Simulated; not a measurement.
# A decomposition energy, worked out: LaF

The calculation used DFT PBE, scalar-relativistic, plane waves, PAW. Settings: cutoff 420 eV, Γ-centred meshes spaced at most about 0.3 Å⁻¹, and about 0.25 Å⁻¹ or finer for metals (2π included), Gaussian smearing. No spin polarisation.

Formation energies are uncorrected and refer to the elements' standard structures at the same level (F₂ as a molecule).

These are static total energies at zero pressure.

A trial structure of LaF (reached from: random cell; relaxed: space group P4/mmm (No. 123), a = 3.596 Å, c = 3.649 Å) has a formation energy of -2.251 eV/atom. At its composition the lowest mixture among the elements and 1 reference phase computed alike (others may be missing) consists of these:

| phase | source | ΔE_f (eV/atom) |
| --- | --- | --- |
| La (solid) | element | 0.000 |
| LaF3 (P-3c1) | Materials Project | -4.139 |

**Question.** Write the balanced decomposition and find its energy per atom, per formula unit and per mole of formula units.

**Answer.** Balancing La and F gives 3 LaF → 2 La + LaF3. The left side holds 6 atoms, and the products take 2/6 (La) and 4/6 (LaF3) of them. The mixture therefore lies at 2/6 × (0.000) + 4/6 × (-4.139) = -2.759 eV/atom. The reaction energy is -2.759 − (-2.251) = -0.508 eV/atom. Times 2 atoms that is -1.016 eV per LaF, and times 96.485 it is -98 kJ per mole of LaF. Decomposition is downhill, so the trial structure is unstable against this mixture.
